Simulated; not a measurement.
Calculated with an electronic-structure code: SrCrF$_{6}$, relaxation

Launch command:

```bash
dft run input.yaml --threads 2 --pin off --max-ram 4096MiB --backend cpu --events-out ev --progress --plain --runs-dir out
```

input.yaml:

```yaml
crystal:
  lattice:
    - [3.629609, 2.096203, 2.336884]
    - [-3.629485, 2.095453, 2.337363]
    - [-0.000587, -4.193187, 2.338497]
  atoms:
    - { symbol: Sr, position: [0.499318, 0.492356, 0.520462] }
    - { symbol: F, position: [0.29017, 0.879163, 0.279744] }
    - { symbol: F, position: [0.232947, 0.234981, 0.87817] }
    - { symbol: F, position: [0.874783, 0.283905, 0.267526] }
    - { symbol: F, position: [0.713244, 0.14182, 0.745983] }
    - { symbol: F, position: [0.127494, 0.722868, 0.75825] }
    - { symbol: F, position: [0.724796, 0.741434, 0.127047] }
    - { symbol: Cr, position: [0.041655, 0.969187, 0.012399] }
kpoints:
  mp_grid: { grid: [4, 4, 4], shift: [0.5, 0.5, 0.5] }
magnetization:
  spin_polarized: true
scf:
  occupations: { method: methfessel_paxton, width: 0.1885 }
  lower_state_search: "off"
hamiltonian:
  pseudopotentials: { kind: paw }
  xc: pbe
  hubbard:
    projectors: all-electron-ortho-atomic
    sites: [{ species: Cr, l: d, u_eff: 1.02 }]
basis:
  ecutwfc: 420
  fft_grid_basis: typed
relax:
  max_steps: 40
  f_tol: 0.03
output:
  forces: true
  stress: true
  eigenvalues: true
  bader: false
  populations: true
  elf: true
  write_potential: true
  volumetric_format: npy
  dos:
    e_range: [-12, 8]
    de: 0.05
    projected: { site_lists: { Cr: [Cr], F: [F], Sr: [Sr] } }
checkpoint:
  read: saved_state
```

Origin of the cell: a strained cell with displaced atoms, so it need not be a known compound.

The saved state is a converged single point of the same cell, with its larger moments on Cr8 up.

Steps:

| step | ΔF (meV/atom) | max force component (eV/Å) | SCF iterations | step was |
| --- | --- | --- | --- | --- |
| 1 | 0.0 | 5.464 | 9 | accepted |
| 2 | -156.0 | 3.811 | 8 | accepted |
| 3 | -242.5 | 0.963 | 65 | accepted |
| 4 | -245.2 | 0.454 | 21 | accepted |
| 5 | -251.5 | 0.094 | 8 | accepted |
| 6 | -251.5 | 0.106 | 21 | rejected |
| 7 | -251.9 | 0.028 | 25 | accepted |

The starting structure.

Space group P1 (No. 1); the run's cell has a = 4.799 Å, b = 4.799 Å, c = 4.801 Å, α = 98.28°, β = 98.30°, γ = 98.29°. Shortest distances: Cr–F 1.71 Å, F–Sr 2.40 Å, F–F 2.40 Å, Cr–Sr 3.49 Å.

After:

Space group P-1 (No. 2); the run's cell has a = 4.799 Å, b = 4.799 Å, c = 4.801 Å, α = 98.28°, β = 98.30°, γ = 98.29°. Shortest distances: Cr–F 1.83 Å, F–F 2.53 Å, F–Sr 2.71 Å, Cr–Sr 3.50 Å.

```yaml
crystal:
  lattice:
    - [3.62961, 2.09620, 2.33688]
    - [-3.62948, 2.09545, 2.33736]
    - [-0.00059, -4.19319, 2.33850]
  atoms:
    - { symbol: Sr, position: [0.50067, 0.49644, 0.51101] }
    - { symbol: F, position: [0.27667, 0.92074, 0.29087] }
    - { symbol: F, position: [0.27626, 0.26617, 0.93302] }
    - { symbol: F, position: [0.92800, 0.27619, 0.28256] }
    - { symbol: F, position: [0.72462, 0.07058, 0.73162] }
    - { symbol: F, position: [0.07302, 0.71493, 0.73997] }
    - { symbol: F, position: [0.72461, 0.72503, 0.08931] }
    - { symbol: Cr, position: [0.00055, 0.99562, 0.01123] }
```

* Free energy lowered by: 251.9 meV/atom
* Final pressure: -0.68 GPa
* Relaxation steps listed: 7
* Gap on the mesh: 0.46 eV
* Site moments at the end (small spheres, which read low): Cr8 +1.6 μB
* Total moment: 2.00 μB

Caveats: the SCF threshold is looser than advised for a stress; the given cell is far from equilibrium, with atoms too close or a volume far off; the magnetic state was chosen at the start cell and may not be the lowest after relaxing; wide smearing.

Time: 9.2 min on 2 threads of Arm Neoverse V1 (shared host), peak memory 0.59 GiB, from a saved density.
